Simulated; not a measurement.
CaSi3Ir in space group I4mm (No. 107; Ca on 2a, Si on 2a, Si on 4b, Ir on 2a) under volume change, the unnamed program at the PBE level (PAW), shape and atoms relaxed at each volume.

| V (Å³/atom) | E − E(relaxed) (meV/atom) | P (GPa) |
|---|---|---|
| 16.011 | (withheld) | (withheld) |
| 16.538 | 23.9 | 7.67 |
| 17.066 | (withheld) | (withheld) |
| 17.594 | 0.0 | 0.00 |
| 18.122 | 5.1 | -3.03 |
| 18.650 | 19.4 | -5.59 |
| 19.177 | 41.5 | -7.78 |

Question: Fill in the missing entries.

Answer: 
- 16.011, E − E(relaxed) (meV/atom): 57.0
- 16.011, P (GPa): 12.54
- 17.066, E − E(relaxed) (meV/atom): 5.7
- 17.066, P (GPa): 3.53

Question: What does a third-order Birch–Murnaghan fit give for V₀, B₀ and B′?

Answer: V₀ = 17.59 Å³/atom, B₀ = 109 GPa, B′ = 4.3.

The workflow started from a Materials Project entry (that database holds measured and hypothetical structures alike); the Crystallography Open Database copy checked does not list it. Its standing as an ambient phase is unchecked. The PBE relaxation kept the symmetry of its start; whether a distortion lowers the energy is not shown. The run is not spin-polarised. Spin–orbit coupling is left out wherever it is not named.

Potentials: the later of the program's two PAW sets.
